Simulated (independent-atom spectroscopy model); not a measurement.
## Ion backscattering of Hf₆Fe₁₆Si₇

Material: Hf₆Fe₁₆Si₇, density 9.434 g/cm³ (from a DFT-relaxed cell). Calculated for a thin film: kinematic factor at the mean atomic weight, Rutherford cross section in the laboratory frame with L'Ecuyer screening, area = atoms × cross section. Energy loss, isotope splitting and nuclear resonances are left out, resolution is ideal, and atoms about as light as the ion give no peak.

Input settings:

```yaml
task: "rbs"
elements: ["Hf", "Fe", "Si"]
counts: [6, 16, 7]
density: 9.434   # g/cm^3
ion: "He"
ion_energy: 2.0   # MeV
scattering_angle: 170   # deg
```

Conditions: 2 MeV ⁴He ions, scattering angle 170°.

```csv
energy (keV),assignment,relative intensity,kinematic factor,cross section (b/sr)
1131,Si,4.3,0.5657,0.247
1504,Fe,34.8,0.7520,0.877
1830,Hf,100.0,0.9148,6.71
```

**Question.** How do the shares of the listed intensity compare with the atomic fractions?

**Answer.** Hf: 71.9 % of the intensity, 20.7 % of the atoms; Fe: 25.0 % of the intensity, 55.2 % of the atoms; Si: 3.1 % of the intensity, 24.1 % of the atoms. The Rutherford cross section grows roughly as Z².
